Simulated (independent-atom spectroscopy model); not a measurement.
## CdRh₂O₄: photoelectron survey

Material: CdRh₂O₄, density 7.654 g/cm³ (from a cell in the Crystallography Open Database). Simulated survey. Each area is atoms × Dirac-Hartree-Slater cross section × dipole angular factor (unpolarised light) × TPP-2M mean free path, with flat transmission and tabulated elemental binding energies, so there are no chemical shifts. The TPP-2M gap parameter is set to 0, which shortens the paths if the solid is an insulator. Listed are full shells bound by more than 14 eV, with kinetic energy above 150 eV and area above 1 % of the strongest (a doublet is listed only if both partners pass the cuts on binding and kinetic energy, and then whole if its stronger partner passes 1 %); Auger lines and the 2s levels of N, O and F are left out, and shallow levels are bands in real solids.

Conditions: photon energy 1486.7 eV, 54.7° between source and analyser.

```
binding energy (eV)  assignment  relative intensity
               47.3    Rh 4p3/2                16.3
               50.5    Rh 4p1/2                 8.4
               63.9       Cd 4p                15.8
               81.4       Rh 4s                 7.8
              109.8       Cd 4s                 4.7
              307.2    Rh 3d5/2               100.0
              311.9    Rh 3d3/2                68.8
              405.2    Cd 3d5/2                67.2
              411.9    Cd 3d3/2                46.2
              496.5    Rh 3p3/2                77.5
              521.3    Rh 3p1/2                38.3
              532.0        O 1s                60.5
              618.4    Cd 3p3/2                41.8
              628.1       Rh 3s                26.5
              652.6    Cd 3p1/2                20.1
              772.0       Cd 3s                13.2
```

Q: How do the shares of the listed intensity compare with the atomic fractions?

A: Rh: 56.1 % of the intensity, 28.6 % of the atoms; Cd: 34.1 % of the intensity, 14.3 % of the atoms; O: 9.9 % of the intensity, 57.1 % of the atoms. Subshell cross sections and mean free paths differ from peak to peak.
